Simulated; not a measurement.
BaF₂:
Space group P6₃/mmc (No. 194); a = b = 4.391 Å, c = 6.181 Å, α = β = 90.00°, γ = 120.00°

```
atom  site  symmetry       x       y       z
----  ----  --------  ------  ------  ------
Ba      2c      -6m2  0.3333  0.6667  0.2500
F       2a      -3m.  0.0000  0.0000  0.0000
F       2d      -6m2  0.6667  0.3333  0.2500
```

Relaxed at zero pressure with DFT-HSE06 with PAW potentials.

Q: The volume is lowered by 6 % and shape and atoms relax at that volume. What pressure results, and how do the axes share the change?

A: 3.6 GPa; a -0.8 %, b -0.8 %, c -4.5 %; the energy rises by 11 meV/atom.

Q: The gap sampled on the k-mesh is 8.18 eV before. And after?

A: 8.04 eV.

Q: Give the new structure.

A: 
Space group P6₃/mmc (No. 194); a = b = 4.355 Å, c = 5.906 Å, α = β = 90.00°, γ = 120.00°

```json
[
 {"atom": "Ba", "site": "2c", "symmetry": "-6m2", "x": "0.3333", "y": "0.6667", "z": "0.2500"},
 {"atom": "F", "site": "2a", "symmetry": "-3m.", "x": "0.0000", "y": "0.0000", "z": "0.0000"},
 {"atom": "F", "site": "2d", "symmetry": "-6m2", "x": "0.6667", "y": "0.3333", "z": "0.2500"}
]
```

The phase is kept; no other phase was compared at this pressure.

Space group P6_3/mmc. The workflow started from a Materials Project entry (that database holds measured and hypothetical structures alike); the Crystallography Open Database copy checked does not list it. It is not the phase usual at ambient conditions (space group No. 225). Symmetry was held in the HSE06 relaxation; its stability against distortions is not shown here. Scalar-relativistic: spin–orbit coupling is off unless named, which matters more the heavier the elements.

Potentials: the later of the program's two PAW sets.
